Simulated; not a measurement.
Si$_{3}$N$_{4}$ (Fd-3m), relaxed and computed with several functionals (plane waves, PAW).

```csv
functional,a (Å),gap (eV),ΔH_f (eV/atom),B₀ by P(V) fit (GPa)
PBEsol,7.743,3.29,-1.13,308
r²SCAN,7.730,4.03,-1.11,321
PBE,[?],[?],[?],[?]
```

### Question
What belongs in the gaps?

### Answer

- PBE, a (Å): 7.789
- PBE, gap (eV): 3.34
- PBE, ΔH_f (eV/atom): -0.91
- PBE, B₀ by P(V) fit (GPa): 293

All cells were relaxed under the symmetry of their starts (and spin orders); stability against distortions was not tested throughout.

Potentials: the earlier of the program's two PAW sets. The files were generated under PBE; for other functionals the program regenerates the frozen cores, and for LDA and PBEsol the local potential too.

The program is a plane-wave DFT code.

Formation energies count from the lowest solids of the elements computed at the same level, not from gases.
